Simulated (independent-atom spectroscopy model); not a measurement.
X-ray reflectivity of NbN / Ag / SrTiO₃

Model calculation of the specular X-ray reflectivity by Parratt recursion with Névot-Croce roughness and Henke factors; no beam divergence or background; θ is the grazing angle of incidence, not 2θ. Photon energy 8047.8 eV; layers from the top.

```tsv
layer	density (g/cm³)	thickness (nm)	roughness of its top (nm)
NbN	7.91	18.5	0.67
Ag	8.99	12.1	0.42
SrTiO₃	5.12	substrate	0.52
```

```
θ (°)  log₁₀ R
 0.08    -0.01
 0.11    -0.01
 0.14    -0.02
 0.17    -0.02
  0.2    -0.03
 0.23    -0.03
 0.26    -0.04
 0.29    -0.05
 0.32    -0.07
 0.35    -0.10
 0.38    -0.19
 0.41    -0.80
 0.44    -0.77
 0.47    -1.01
  0.5    -1.61
 0.53    -1.41
 0.56    -1.71
 0.59    -2.10
 0.62    -1.72
 0.65    -1.74
 0.68    -2.23
 0.71    -2.81
 0.74    -2.28
 0.77    -2.22
  0.8    -2.58
 0.83    -2.92
 0.86    -2.61
 0.89    -2.56
 0.92    -2.93
 0.95    -3.73
 0.98    -3.09
 1.01    -2.81
 1.04    -2.93
 1.07    -3.44
  1.1    -3.82
 1.13    -3.38
 1.16    -3.33
 1.19    -3.70
 1.22    -4.22
 1.25    -3.65
 1.28    -3.43
 1.31    -3.57
 1.34    -4.18
 1.37    -4.90
  1.4    -4.01
 1.43    -3.85
 1.46    -4.09
 1.49    -4.71
 1.52    -4.50
 1.55    -4.17
```

The reflectivity stays below one half from 0.41° on. Away from its ends the grid shows 10 minima deeper than 0.02 in log₁₀ R, and log₁₀ R is -4.2 at 1.55°.
